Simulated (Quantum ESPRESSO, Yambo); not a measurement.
BN: DFT and GW levels

```xyz
4
Lattice="2.5050 0.0000 0.0000 -1.2525 2.1694 0.0000 0.0000 0.0000 6.5893" Properties=species:S:1:pos:R:3 pbc="T T T"
B      0.0000     0.0000     0.0000
B      0.0000     1.4463     3.2946
N      0.0000     1.4463     0.0000
N      1.2525     0.7231     3.2946
```

Cell and atoms were relaxed with PBE+D3(BJ) from Materials Project entry mp-604884, within its symmetry.

Starting point: PBEsol (pw.x of Quantum ESPRESSO, ONCV potentials, without SOC). G0W0 in Yambo: 6×6×2 Γ-centred k mesh, 139 bands and a 14 Ry block in the screening, 139 bands in G with the Bruneval-Gonze terminator, plasmon pole fitted at 27.2 eV.

The PBEsol gap along the band path comes out as 4.28 eV. The PBEsol gap between the mesh's edge points (H → M) comes out as 4.28 eV and the G0W0 gap between the same points is 5.90 eV. The PBEsol smallest direct gap on the mesh (at K) is 4.42 eV and the G0W0 direct gap at that point is 6.06 eV.

```tsv
k point	band	E PBEsol (eV)	E QP (eV)	shift (eV)	Z
Γ	VB	-1.29	-2.56	-1.26	0.81
Γ	CB	5.06	5.45	0.40	0.85
A	VB	-1.29	-2.56	-1.26	0.81
A	CB	7.46	8.13	0.67	0.83
M	VB	-0.71	-1.71	-1.00	0.80
M	CB	4.28	4.97	0.69	0.83
K	VB	-0.03	-0.96	-0.94	0.80
K	CB	4.39	5.10	0.71	0.83
H	VB	0.00	-0.93	-0.93	0.80
H	CB	4.50	5.23	0.73	0.83
```

Energies count from the PBEsol valence-band maximum.

Nearest settings tried, and what they do to the gap: 85 bands in G: +10 meV; 47 bands in W, 47 bands in G: -1 meV; 6 Ry block (53 vectors against 225): -136 meV. Not varied: mesh. So the settings aren't converged at that level.

This is not the ordinary phase of the substance; no match was found in the copy of COD used, and its stability was not checked.
